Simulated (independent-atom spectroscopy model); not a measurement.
## Photoelectron survey of La₅Al₂Ru₃

Material: La₅Al₂Ru₃, density 7.039 g/cm³ (from a DFT-relaxed cell). Peak areas are calculated for a homogeneous solid (computed cross sections, dipole angular factors, TPP-2M paths, tabulated binding energies of the elements, no chemical shifts). The TPP-2M gap parameter is set to 0, which shortens the paths if the solid is an insulator. Listed are full shells bound by more than 14 eV, with kinetic energy above 150 eV and area above 1 % of the strongest (a doublet is listed only if both partners pass the cuts on binding and kinetic energy, and then whole if its stronger partner passes 1 %); Auger lines and the 2s levels of N, O and F are left out, and shallow levels are bands in real solids.

Conditions: photon energy 1486.7 eV, 60° between source and analyser.

Peaks as binding energy (eV) (assignment, relative intensity): 16.8 (La 5p3/2, 3.2), 19.3 (La 5p1/2, 1.6), 34.3 (La 5s, 1.6), 43.2 (Ru 4p3/2, 4.3), 46.3 (Ru 4p1/2, 2.2), 72.6 (Al 2p, 1.4), 75.0 (Ru 4s, 2.1), 102.5 (La 4d5/2, 24.8), 105.3 (La 4d3/2, 17.2), 117.8 (Al 2s, 2.0), 196.0 (La 4p3/2, 18.1), 205.8 (La 4p1/2, 8.7), 274.7 (La 4s, 7.2), 280.0 (Ru 3d5/2, 25.2), 284.2 (Ru 3d3/2, 17.4), 461.5 (Ru 3p3/2, 21.5), 483.3 (Ru 3p1/2, 10.7), 586.1 (Ru 3s, 7.7), 836.0 (La 3d5/2, 100.0), 853.0 (La 3d3/2, 67.8), 1128.0 (La 3p3/2, 30.3), 1209.0 (La 3p1/2, 11.7).

Q: How do the shares of the listed intensity compare with the atomic fractions?

A: La: 75.5 % of the intensity, 50.0 % of the atoms; Ru: 23.6 % of the intensity, 30.0 % of the atoms; Al: 0.9 % of the intensity, 20.0 % of the atoms. Subshell cross sections and mean free paths differ from peak to peak.
